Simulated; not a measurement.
# All-electron runs on MnO

The cell: MnO in a typed cell, space group Cm, 4 atoms, 10.98 Å³ an atom.

```
Mn O
1.0
     4.44500    2.22250    2.22250
     2.22250    4.44500    2.22250
     2.22250    2.22250    4.44500
Mn O
2 2
Direct
  0.99465 0.99465 0.01069
  0.49465 0.49465 0.51070
  0.26837 0.26837 0.21326
  0.76837 0.76837 0.71326
```

DFT with all electrons, full-potential LAPW; PBE, scalar-relativistic, point nuclei, basis target 0.25 meV an atom. Sampling: 4×4×4 Γ-centred k-points, fixed occupations. Collinear spin, started from 5, -5, 0, 0 μB on the atoms as listed. The k mesh is very coarse, so the numbers hold for this mesh alone. Open d or f shells end in the lowest state reached from this start, which needn't be the ground state. Atoms are numbered as listed.

Forces (eV/Å): Mn1 (0.013, 0.013, -0.056); Mn2 (0.013, 0.013, -0.056); O3 (-0.013, -0.013, 0.056); O4 (-0.013, -0.013, 0.056).

Stress tensor (GPa, compression positive), pressure -0.13 GPa:
```
-0.53 -1.74 -1.76
-1.74 -0.53 -1.76
-1.76 -1.76  0.68
```

Absolute spin moment 9.03 μB a cell, net 0.00; in the spheres Mn1 4.25, Mn2 -4.25.

(1) Against the first run, what changes with Dirac core shells (Mn 2p) and a basis target of 0.025 meV?

## Answers

(1) The pressure stays at -0.13 GPa, and the forces stay within 0.001 eV/Å. Absolute spin moment 9.03 μB a cell, net 0.00; in the spheres Mn1 4.24, Mn2 -4.24.

Of two timed runs behind this (PBE single point; inputs of 4 atoms), the shorter took 55 s of wall time and the longer 3.7 min, on one thread (processor not recorded). Launch command: `dft run in.yaml --backend cpu --pin off --plain --threads 1 --events-out e.ndjson --runs-dir o`. The hosts were shared with other jobs. The program was a development build.
